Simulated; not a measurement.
## ZnS with Cs replacing Zn: gradients before and after relaxing the atoms

Start: a supercell of ZnS (space group P6_3mc) built from a structure deposited in the COD, with all atoms left at the host's positions.

Space group P31m (No. 157); a = 6.6211, c = 12.5200 Å, γ = 120.00°.

| site | Wyckoff | site symmetry | x | y | z |
| --- | --- | --- | --- | --- | --- |
| Cs | 1a | 3.m | 0.0000 | 0.0000 | 0.0000 |
| Zn2 | 2b | 3.. | 0.3333 | 0.6667 | 0.0000 |
| Zn4 | 1a | 3.m | 0.0000 | 0.0000 | 0.5000 |
| Zn5 | 2b | 3.. | 0.3333 | 0.6667 | 0.5000 |
| Zn7 | 3c | ..m | 0.3333 | 0.3333 | 0.2500 |
| Zn10 | 3c | ..m | 0.3333 | 0.0000 | 0.7500 |
| S13 | 1a | 3.m | 0.0000 | 0.0000 | 0.1875 |
| S14 | 2b | 3.. | 0.3333 | 0.6667 | 0.1875 |
| S16 | 1a | 3.m | 0.0000 | 0.0000 | 0.6875 |
| S17 | 2b | 3.. | 0.3333 | 0.6667 | 0.6875 |
| S19 | 3c | ..m | 0.3333 | 0.3333 | 0.4375 |
| S22 | 3c | ..m | 0.3333 | 0.0000 | 0.9375 |

One atom of each set is listed.

Level of theory: DFT, PBE, plane waves and PAW, scalar-relativistic, 420 eV cutoff, Γ-centred 3×3×2 k-points, Fermi–Dirac smearing 0.01 eV, cell charge -1.

The largest force at the start is 7.9 eV/Å. Relaxing the ions at fixed cell moves them by 1.189 Å at most (atom 24, S) and 0.443 Å rms. End positions:

Cs (0.0000, 0.0000, 0.9637)
Zn2 (0.3333, 0.6667, 0.0094)
Zn4 (0.0000, 0.0000, 0.5110)
Zn5 (0.3333, 0.6667, 0.4985)
Zn7 (0.3314, 0.3314, 0.2567)
Zn10 (0.3505, 0.0000, 0.7528)
S13 (0.0000, 0.0000, 0.2090)
S14 (0.3333, 0.6667, 0.1942)
S16 (0.0000, 0.0000, 0.6996)
S17 (0.3333, 0.6667, 0.6790)
S19 (0.3311, 0.3311, 0.4427)
S22 (0.5083, 0.0000, 0.9160)

```json
{"site": "Cs", "moved (Å)": "0.454", "first shell before": "4 S at 2.34–2.35 Å", "first shell after": "8 S at 3.07–3.42 Å", "V_zz before (10²¹ V/m²)": "-0.48", "η before": "0.00"}
{"site": "Zn2", "moved (Å)": "0.117", "first shell before": "4 S at 2.34–2.35 Å", "first shell after": "4 S at 2.24–2.31 Å", "V_zz before (10²¹ V/m²)": "1.41", "η before": "0.00"}
{"site": "Zn5", "moved (Å)": "0.019", "first shell before": "4 S at 2.34–2.35 Å", "first shell after": "4 S at 2.26–2.32 Å", "V_zz before (10²¹ V/m²)": "-0.34", "η before": "0.00"}
{"site": "Zn7", "moved (Å)": "0.085", "first shell before": "4 S at 2.34–2.35 Å", "first shell after": "4 S at 2.27–2.35 Å", "V_zz before (10²¹ V/m²)": "-1.04", "η before": "0.15"}
{"site": "Zn10", "moved (Å)": "0.119", "first shell before": "4 S at 2.34–2.35 Å", "first shell after": "4 S at 2.30–2.41 Å", "V_zz before (10²¹ V/m²)": "-1.10", "η before": "0.11"}
{"site": "S13", "moved (Å)": "0.269", "first shell before": "3 Zn at 2.34 Å, 1 Cs at 2.35 Å", "first shell after": "3 Zn at 2.27 Å", "V_zz before (10²¹ V/m²)": "-8.10", "η before": "0.00"}
{"site": "S14", "moved (Å)": "0.084", "first shell before": "4 Zn at 2.34–2.35 Å", "first shell after": "4 Zn at 2.31–2.35 Å", "V_zz before (10²¹ V/m²)": "-0.65", "η before": "0.00"}
{"site": "S16", "moved (Å)": "0.151", "first shell before": "4 Zn at 2.34–2.35 Å", "first shell after": "4 Zn at 2.36–2.41 Å", "V_zz before (10²¹ V/m²)": "0.59", "η before": "0.00"}
{"site": "S19", "moved (Å)": "0.067", "first shell before": "4 Zn at 2.34–2.35 Å", "first shell after": "4 Zn at 2.32–2.35 Å", "V_zz before (10²¹ V/m²)": "-0.76", "η before": "0.15"}
{"site": "S22", "moved (Å)": "1.189", "first shell before": "3 Zn at 2.34–2.35 Å, 1 Cs at 2.34 Å", "first shell after": "3 Zn at 2.24–2.30 Å", "V_zz before (10²¹ V/m²)": "-8.15", "η before": "0.38"}
```

Q: How do the gradients change?

A: 

```tsv
site	V_zz after	η after	change of V_zz
Cs	2.04	0.00	+2.52
Zn2	1.19	0.00	-0.22
Zn5	-1.46	0.00	-1.12
Zn7	-1.86	0.65	-0.82
Zn10	2.68	0.92	–
S13	-11.16	0.00	-3.06
S14	0.083	0.00	+0.73
S16	0.32	0.00	-0.27
S19	-2.14	0.42	-1.38
S22	9.54	0.63	–
```

The largest change of V_zz along a kept axis is on S13, from -8.10 to -11.16. Small gradients that grow severalfold: Cs (-0.48 to 2.04), Zn5 (-0.34 to -1.46). In per cent, |V_zz| changes by -16 to +78 on Zn, -46 to +182 on S (all sites that start above 0.5, bar those whose gradient vanishes or changes sign or whose main axis turns by over 40°). Where |V_zz| stays above 0.1 and the axes keep their order, η moves most on S19, from 0.15 to 0.42. On Zn7 V_xx and V_yy change places (or their axes turn by over 50°), so the two values of η hide a larger change. V_zz changes sign on S14 (same axis), Cs (same axis). On S22, Zn10 the largest principal value lies along another axis in the second run, so the two V_zz can't be compared directly. The table leaves out 2 of the 12 sites, with |V_zz| up to 0.64; their tensors move by 0.63 at most along any direction. The statements above cover all sites. The host's own positions weren't relaxed first, so part of the change far from the defect can be the host's relaxation.

The defect repeats with the cell of 24 atoms, so it feels its images: sites between two images don't show the values beside a lone defect, and zeros or small values of η there can come from the images' arrangement. S and Zn carry a gradient in the pure host already, so the values there aren't the defect's effect alone. A uniform background compensates the cell's charge. Without spin–orbit coupling (the program notes it for Cs) the gradients can shift by some per cent, and by up to a factor of two, as the program warns.
Before: With a gap of 0.7 eV on this mesh, small gradients can still move by 0.1 × 10²¹ V/m² or more as the k-mesh gets denser. The cell keeps the host's lattice, where the PBE pressure is 10 GPa (in a charged cell this depends on the convention for the mean potential). The neighbours have not yet relaxed around the defect (largest force 7.9 eV/Å), so the values at and beside it are those of a strained start, not of the defect in a real crystal.
After: The relaxation keeps the site symmetry 3m of the start, so the impurity can move only along its axis; a start off the site could end lower. The cell keeps the host's lattice, where the PBE pressure is 5 GPa (in a charged cell this depends on the convention for the mean potential).

Run times: of two timed runs behind this (inputs of 24 atoms), the shorter took 78 s of wall time and the longer 6.6 min, on one thread of Arm Neoverse V1. Launch command: `dft run input.yaml --threads 1 --pin off --max-ram 3072MiB --backend cpu --events-out ev --progress --plain --runs-dir out`. The machines were shared with other jobs. The program was a development build.
